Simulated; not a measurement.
A plane-wave DFT run (scalar-relativistic PAW potentials unless the input names others): input and command.

```yaml
crystal:
  lattice:
    - [4.1635575721, 0.0, 0.0]
    - [-2.0817787861, 3.6057466276, 0.0]
    - [0.0, 0.0, 5.6505025823]
  atoms:
    - { symbol: Tl, position: [0.0, 0.0, 0.5] }
    - { symbol: B, position: [0.0, 0.0, 0.0] }
    - { symbol: Ir, position: [0.3333333333, 0.6666666667, 0.0] }
    - { symbol: Ir, position: [0.6666666667, 0.3333333333, 0.0] }
basis:
  ecutwfc: 420
kpoints:
  mp_grid: { grid: [12, 12, 8] }
hamiltonian:
  xc: b3-lyp
scf:
  occupations: { method: gaussian, width: 0.1 }
  max_iter: 75
output:
  forces: true
  eigenvalues: true
  stress: true
relax:
  adjacent_minimum: "off"
  f_tol: 0.01
  max_steps: 80
  cell: { stress_tol: 0.05 }
```

```bash
dft run input.yaml --threads 1 --pin off --max-ram 2560MiB --backend cpu --events-out ev --progress --plain --runs-dir out
```

**Question.** What is wrong with this input?

**Answer.** The program refuses it, because of an unknown functional (hamiltonian.xc: "pbe" → "b3-lyp"; the functional meant is spelt b3lyp). With the sound run's settings it is accepted.

Abridged log:
```
Error: YAML parse error: error: line 16 column 7: hamiltonian.xc: unknown variant `b3-lyp`, expected one of `lda`, `lda-pw`, `pw92`, `pbe`, `pbesol`, `rpbe`, `revpbe`, `blyp`, `pbe0`, `revpbe0`, `b3lyp`, `b3lyp5`, `hse06`, `wpbeh`, `hiss`, `lc_wpbe`, `cam_b3lyp`, `hf`, `r2scan`, `r2scanh`, `r2scan0`, `r2scan50`
  --> <input>:16:7
   |
14 |   mp_grid: { grid: [12, 12, 8] }
15 | hamiltonian:
16 |   xc: b3-lyp
   |       ^ hamiltonian.xc: unknown variant `b3-lyp`, expected one of `lda`, `lda-pw`, `pw92`, `pbe`, `pbesol`, `rpbe`, `revpbe`, `blyp`, `pbe0`, `revpbe0`, `b3lyp`, `b3lyp5`, `hse06`, `wpbeh`, `hiss`, `lc_wpbe`, `cam_b3lyp`, `hf`, `r2scan`, `r2scanh`, `r2scan0`, `r2scan50`
17 | scf:
18 |   occupations: { method: gaussian, width: 0.1 }
   |
```